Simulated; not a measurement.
An input:

Input:
```yaml
crystal:
  lattice:
    - [4.305497491, 0.0, 0.0]
    - [-2.1527487455, 3.7286702032, 0.0]
    - [0.0, 0.0, 7.099681751]
  atoms:
    - { symbol: Ga, position: [0.6666666667, 0.3333333333, 0.5004622665] }
    - { symbol: Ga, position: [0.3333333333, 0.6666666667, 0.0004622665] }
    - { symbol: Sb, position: [0.6666666667, 0.3333333333, 0.8744377335] }
    - { symbol: Sb, position: [0.3333333333, 0.6666666667, 0.3744377335] }
kpoints:
  mp_grid: { grid: [11, 11, 6] }
  band_path:
    path:
      - [[0.0, 0.0, 0.0], [0.5, 0.0, 0.0], [0.3333333333, 0.3333333333, 0.0], [0.0, 0.0, 0.0], [0.0, 0.0, 0.5], [0.5, 0.0, 0.5], [0.3333333333, 0.3333333333, 0.5], [0.0, 0.0, 0.5]]  # Γ-M-K-Γ-A-L-H-A
      - [[0.5, 0.0, 0.5], [0.5, 0.0, 0.0]]  # L-M
      - [[0.3333333333, 0.3333333333, 0.5], [0.3333333333, 0.3333333333, 0.0]]  # H-K
    npoints: 12
basis: { xc_grid: 2 }
hamiltonian:
  xc: pbesol
  pseudopotentials: { kind: paw }
scf:
  n_extra_bands: 8
  convergence: { dr2_threshold: 0.0000000001 }
  occupations: { method: gaussian, width: 0.05 }
checkpoint: { write: metal.run }
output:
  forces: true
  stress: true
  eigenvalues: true
  cutoff_correction: 700 eV
  dos:
    e_range: [-15.0, 12.0]
    de: 0.05
    nscf_kmesh: { grid: [17, 17, 9] }
    projected: { site_lists: { cell: [Ga, Sb] } }
```

Question: How many symmetry operations and irreducible k-points will the run report?

Answer: 12 operations, 64 of 726 k-points.

Question: With a cutoff of 420 eV, how many plane waves at Γ?

Answer: 2237.

It took very roughly 80 core-seconds on shared server cores.

Space group P6_3mc (wurtzite). The workflow started from a Materials Project entry (that database holds measured and hypothetical structures alike); the Crystallography Open Database copy checked does not list it. It is not the phase usual at ambient conditions (space group No. 216). The PBEsol relaxation kept the symmetry of its start; of distortions, only those at the zone centre were tested. Spin–orbit coupling is left out wherever it is not named.

Potentials: the later of the program's two PAW sets.

The program is a plane-wave DFT code.
